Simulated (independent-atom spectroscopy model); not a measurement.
# Na₂Ta₃S₆: ion backscattering

Material: Na₂Ta₃S₆, density 6.114 g/cm³ (from a DFT-relaxed cell). Calculated for a thin film: kinematic factor at the mean atomic weight, Rutherford cross section in the laboratory frame with L'Ecuyer screening, area = atoms × cross section. Energy loss, isotope splitting and nuclear resonances are left out, resolution is ideal, and atoms about as light as the ion give no peak.

Input settings:

```yaml
task: "rbs"
elements: ["Na", "Ta", "S"]
counts: [2, 3, 6]
density: 6.114   # g/cm^3
ion: "He"
ion_energy: 1.0   # MeV
scattering_angle: 160   # deg
```

Conditions: 1 MeV ⁴He ions, scattering angle 160°.

```tsv
energy (keV)	assignment	relative intensity	kinematic factor	cross section (b/sr)
505	Na	1.5	0.5053	0.628
615	S	9.6	0.6145	1.36
918	Ta	100.0	0.9178	28.4
```
